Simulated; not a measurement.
Sn$_{2}$Au (cubic Laves (MgCu2 type), space group No. 227) under volume change, PBEsol in a plane-wave PAW code, scaled uniformly.

```tsv
V (Å³/atom)	E − E(relaxed) (meV/atom)	P (GPa)
22.823	45.8	7.16
23.575	19.1	4.32
24.327	4.5	1.96
25.080	0.0	0.00
25.832	4.0	-1.63
26.585	14.9	-3.00
27.337	31.7	-4.13
```

What does a third-order Birch–Murnaghan fit give for V₀, B₀ and B′?

V₀ = 25.08 Å³/atom, B₀ = 59.6 GPa, B′ = 5.1.

Space group Fd-3m (cubic Laves (MgCu2 type)). A made-up cell: these elements were put on the sites of a structure type; neither database checked (COD, Materials Project) lists it. COD files the formula under space group No. 61. Whether it is the stable phase at ambient conditions was not checked. The PBEsol relaxation kept the symmetry of its start. At this level the phase is dynamically unstable (imaginary phonons). Scalar-relativistic: spin–orbit coupling is off unless named, which matters more the heavier the elements.

Potentials: the earlier of the program's two PAW sets. The files were generated under PBE; for other functionals the program regenerates the frozen cores, and for LDA and PBEsol the local potential too.
